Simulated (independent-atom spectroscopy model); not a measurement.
**Li₄Nb₃V₃Fe₂O₁₆: ion backscattering**

Material: Li₄Nb₃V₃Fe₂O₁₆, density 4.303 g/cm³ (from a DFT-relaxed cell). Simulated ion backscattering from a thin film (Rutherford cross sections with L'Ecuyer screening, mean atomic weights, no energy loss or resonances); ideal resolution, and atoms about as light as the ion give no peak.

Conditions: 1.5 MeV ⁴He ions, scattering angle 150°.

```
energy (keV)  assignment  relative intensity  kinematic factor  cross section (b/sr)
         127          Li                0.35            0.0844                0.0116
         577           O                18.3            0.3848                 0.151
        1118           V                31.4            0.7454                  1.38
        1147          Fe                26.8            0.7649                  1.76
        1277          Nb               100.0            0.8514                  4.39
```
